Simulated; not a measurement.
The cell whose phonons are given is a generated cell of ZnSnN2: the first start was made by placing the elements on the sites of a structure type, and the end was not matched to a known phase here, so it may be hypothetical.

Phonons of a relaxed structure of ZnSnN₂ by density-functional perturbation theory (low response-accuracy setting, no LO–TO term) at Γ and zone-boundary points with q components 0 or ½ of the primitive reciprocal vectors. These are PBEsol (plane waves to 420 eV, PAW, scalar-relativistic) values and carry that method's errors. Γ-centred k-mesh 10×10×10, Fermi–Dirac smearing 0.05 eV. The values are rounded to 5 cm⁻¹, and ×2 or ×3 counts modes that are equal after rounding (the pairs at L are not degenerate); in metals and narrow-gap cells they move by 10 % and more with mesh and smearing.

```
ZnSnN2
1.0
    1.58239     0.91360     5.13624
   -1.58239     0.91360     5.13624
    0.00000    -1.82719     5.13624
Sn Zn N
1 1 2
Direct
  0.00000   0.00000   0.00000
  0.50000   0.50000   0.50000
  0.25274   0.25274   0.25274
  0.74726   0.74726   0.74726
```

Space group R-3m (No. 166), AFLOW prototype ABC2_hR4_166_a_b_c (F5_1, as in NaCrS2).

Problem. Is this structure dynamically stable at those wavevectors?

Solution. No instability shows at these points (nothing beyond 15i cm⁻¹, the threshold used here). Other wavevectors were not sampled, so this does not prove stability.

Problem. Give the phonon wavenumbers.

Solution. 
```tsv
q	wavenumbers (cm⁻¹; i marks imaginary)
Γ	0 (×3), 65 (×2), 195, 250 (×2), 290 (×2), 385, 550
L (½, 0, 0)	75, 145 (×2), 150, 160, 270, 340, 355, 425, 430, 530 (×2)
F (½, ½, 0)	80, 90, 140, 150, 190, 225, 275, 290, 400, 410, 515, 555
T (½, ½, ½)	45 (×2), 50 (×2), 170, 220, 290 (×2), 295 (×2), 540, 590
```

No spin polarisation in the result.
